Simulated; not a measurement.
## What DFT gives for LaAg

```
Ag La
1.0
     3.75793    0.00000    0.00000
     0.00000    3.75793    0.00000
     0.00000    0.00000    3.75793
Ag La
1 1
Direct
  0.00000 0.00000 0.00000
  0.50000 0.50000 0.50000
```

Single point with PBE, no spin polarisation. Cutoff 420 eV, PAW datasets, 9×9×9 Γ-centred k mesh, fermi-dirac filling (width 0.1 eV).

(1) What do density and ELF say about some of the short contacts?

(2) Give the Bader charges.

(3) Are the atoms at rest?

(4) What does the stress say?

(5) What happens at the Fermi level?

(6) What is the formation energy?

Origin: a database entry at a rescaled volume. Caveats: f levels without a U or exact exchange are poorly placed.

## Answers

(1) Ag–La at 3.25 Å: least valence density 0.16 e/Å³ and ELF 0.17 there. Ag–Ag at 3.76 Å: least valence density 0.11 e/Å³ and ELF 0.34 there. La–La at 3.76 Å: least valence density 0.07 e/Å³ and ELF 0.05 there. These are pseudo-fields; inside the PAW spheres they differ from the all-electron ones.

(2) Bader charges in e: La +1.18, Ag -1.18. In the mean La gives up most and Ag takes most.

(3) The forces vanish by the symmetry of the sites.

(4) The pressure is 3.3 GPa (compression positive), so with the atoms held at these fractions the cell would first expand.

(5) It is a metal, with about 2.1 states/eV a cell as the mean within 0.25 eV of the Fermi level, mostly La d (70 %).

(6) -0.25 eV an atom against the elements' usual phases (free molecules for gases, crystals otherwise, with no correction for O₂ or N₂), so it is bound against them; other compounds may still compete. Relaxing would lower it.

Cost: the run behind this (2 atoms in its input) took 9.2 s of wall time on one thread (processor not recorded). The program was a development build.
